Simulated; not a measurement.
# Notes on a calculation: antiCdI2-structured Ac2Te

The computed numbers are results of LDA, scalar-relativistic (no spin polarisation) in a plane-wave PAW code at 600 eV, Γ-centred 8×8×4 mesh, 0.05 eV Gaussian smearing; PAW files: the program's generated set soft_2.

The structure was built from a prototype; whether the compound forms in it isn't claimed.

The first cell:

```
Ac Te
1.0
     4.60361    0.00000    0.00000
    -2.30180    3.98684    0.00000
     0.00000    0.00000    7.42658
Ac Te
2 1
Direct
  0.33333 0.66667 0.25200
  0.66667 0.33333 0.74800
  0.00000 0.00000 0.00000
```

The first steps of the search for zero pressure:

| run | level | k-mesh | kind | V (Å³/atom) | P (GPa) | gap on the mesh (eV) |
| --- | --- | --- | --- | --- | --- | --- |
| 1 | LDA | 6×6×4 | fixed cell | 45.44 | -1.9 | metal |

(1) At which volume does LDA reach zero pressure?

Answer:

(1) 39.72 Å³/atom, about 12.6 % under the start.

The steps that followed:

| run | level | k-mesh | kind | V (Å³/atom) | P (GPa) | E − E(final) (meV/atom) | gap on the mesh (eV) |
| --- | --- | --- | --- | --- | --- | --- | --- |
| 2 | LDA | 6×6×4 | shape and atoms relaxed, volume fixed | 45.44 | -3.8 | – | metal |
| 3 | LDA | 6×6×4 | shape and atoms relaxed, volume fixed | 44.29 | -3.2 | – | metal |
| 4 | LDA | 6×6×4 | shape and atoms relaxed, volume fixed | 42.07 | -2.0 | – | metal |
| 5 | LDA | 6×6×4 | shape and atoms relaxed, volume fixed | 39.97 | -0.4 | – | metal |
| 6 | LDA | 6×6×4 | shape and atoms relaxed, volume fixed | 39.56 | 0.0 | – | metal |
| 7 | LDA | 8×8×4 | shape and atoms relaxed, volume fixed | 39.56 | 0.2 | 0.1 | metal |
| 8 | LDA | 8×8×4 | shape and atoms relaxed, volume fixed | 39.72 | 0.0 | 0.0 | metal |

The cell is relaxed to zero pressure at this level.

The final structure (symmetry read at 0.01 Å). It takes space group P-3m1 (No. 164, trigonal). Conventional cell: a = 4.244 Å, b = 4.244 Å, c = 7.637 Å, α = 90.00°, β = 90.00°, γ = 120.00°. Around Ac (site symmetry 3m) lie 3 Te at 3.30 Å. Te (site symmetry -3m) has 6 Ac at 3.30 Å as nearest neighbours. (Shells end 15 % past the nearest neighbour.)

```tsv
atom	site	symmetry	x	y	z
Ac	2d	3m.	0.3333	0.6667	0.2888
Te	1a	-3m.	0.0000	0.0000	0.0000
```

At the final geometry the gap, band path included, is zero (metallic). The equation of state gives B0 = 36 GPa. Against the elements' standard states, run alike and uncorrected, the formation energy is -0.82 eV/atom. The runs in the table took roughly 11 core-minutes.

**Reading the result.**

A formal count (Ac³⁺, Te²⁻) leaves 4 electrons a formula unit beyond the anions' closed shells. They go into the bands above the anion p states, which fits the metal found.

The equation of state has an unusual shape (B0′ outside 2.8 to 7.5), so B0 is less sure. For elements this heavy, spin–orbit coupling would shift levels and gaps; it isn't included here.
